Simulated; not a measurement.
Phonons of AuCu3-type ThIn3

Computed with an electronic-structure code (plane waves, PAW, 420 eV cutoff): PBEsol, scalar-relativistic, no spin polarisation, Gaussian smearing of 0.15 eV. The datasets are the program's generated set soft_2.

```
Th In
1.0
     4.86735    0.00000    0.00000
     0.00000    4.86735    0.00000
     0.00000    0.00000    4.86735
Th In
1 3
Direct
  0.00000 0.00000 0.00000
  0.00000 0.50000 0.50000
  0.50000 0.50000 0.00000
  0.50000 0.00000 0.50000
```

The start was a prototype's sites filled with these elements; the Crystallography Open Database holds the compound in this structure.

Force constants come from finite displacements in a 2×2×2 supercell (the unit cell's 8×8×8 k-mesh, folded to it); the long-range dipole term is not included. Points in reciprocal vectors of this cell: Γ = (0.000, 0.000, 0.000), X = (0.000, 0.500, 0.000), M = (0.500, 0.500, 0.000), R = (0.500, 0.500, 0.500).

Task: Is the structure dynamically stable along this path, and where does the spectrum end?

Result: Yes: no branch is imaginary beyond numerical noise. The highest frequency is 112 cm⁻¹, at R. Points that don't fit the supercell are interpolated.

Frequencies at the named points (cm⁻¹, imaginary ones negative):
| point | ω (cm⁻¹) |
| --- | --- |
| Γ | 0 0 0 59 59 59 82 82 82 110 110 110 |
| X | 49 49 55 55 65 70 86 87 87 91 98 98 |
| M | 42 54 54 63 66 71 75 84 84 98 100 100 |
| R | 40 40 52 52 52 72 72 72 82 112 112 112 |

Task: What does the harmonic approximation give for the vibrational free energy, entropy and heat capacity?

Result: Zero-point energy 13.6 meV/atom.
| T (K) | F_vib (meV/atom) | S (J/K per mole of atoms) | C_V (J/K per mole of atoms) |
| --- | --- | --- | --- |
| 100 | 1.3 | 26.1 | 22.6 |
| 200 | -35.1 | 42.5 | 24.3 |
| 300 | -84.6 | 52.4 | 24.7 |
| 400 | -142.8 | 59.5 | 24.8 |
| 500 | -207.5 | 65.1 | 24.8 |
| 600 | -277.4 | 69.6 | 24.9 |
| 700 | -351.6 | 73.5 | 24.9 |
| 800 | -429.5 | 76.8 | 24.9 |
| 900 | -510.6 | 79.7 | 24.9 |
| 1000 | -594.6 | 82.3 | 24.9 |

The highest mode, 112 cm⁻¹, is worth 160 K. At 300 K the heat capacity has reached 99 % of the classical limit 3R = 24.9 J/K per mole of atoms, since all modes lie under k_BT.

The crystal is a metal or nearly so; low and unstable modes depend on mesh and smearing.

It ran for 6.5 min on 4 threads of Arm Neoverse V1, on a shared host, peak memory 6.8 GiB.

Spin–orbit coupling, which matters for such heavy elements, is left out.
